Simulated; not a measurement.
SnPb2O3: balancing the decomposition

Computed with an electronic-structure code, DFT PBE, scalar-relativistic, plane waves, PAW. All cells share a 420 eV cutoff and Γ-centred k meshes spaced at most about 0.3 Å⁻¹ (2π included). No spin polarisation.

The zero of energy is the elements' standard structures at the same level (O₂ as a molecule); no fitted shifts are applied. The references include grey tin.

These are static total energies at zero pressure. No dispersion correction is applied, so the spacing and binding between layers, chains or molecules are poorly described (SnPb2O3 P4mm, SnO P4/nmm). These runs have no spin–orbit coupling, which can matter for Pb.

A trial structure of SnPb2O3 (reached from: Zr2As3S type (P4mm); relaxed: space group P4mm (No. 99), a = 3.746 Å, c = 9.623 Å) has a formation energy of -0.772 eV/atom. At its composition the lowest mixture among the elements and 15 reference phases computed alike (others may be missing) consists of these:

| phase | source | ΔE_f (eV/atom) |
| --- | --- | --- |
| Pb (solid) | element | -0.007 |
| SnO (P4/nmm) | COD | -1.261 |
| SnPb2O4 (P4_2/mbc) | Materials Project | -1.355 |

The lowest database cell of Pb (-0.007) lies slightly below the reference, hence the non-zero entry.

Problem. Write the balanced decomposition and find its energy per atom, per formula unit and per mole of formula units.

Solution. Balancing Sn, Pb and O gives 3 SnPb2O3 → 2 Pb + SnO + 2 SnPb2O4. The left side holds 18 atoms, and the products take 2/18 (Pb), 2/18 (SnO) and 14/18 (SnPb2O4) of them. The mixture therefore lies at 2/18 × (-0.007) + 2/18 × (-1.261) + 14/18 × (-1.355) = -1.195 eV/atom. The reaction energy is -1.195 − (-0.772) = -0.423 eV/atom. Times 6 atoms that is -2.538 eV per SnPb2O3, and times 96.485 it is -245 kJ per mole of SnPb2O3. Decomposition is downhill, so the trial structure is unstable against this mixture.
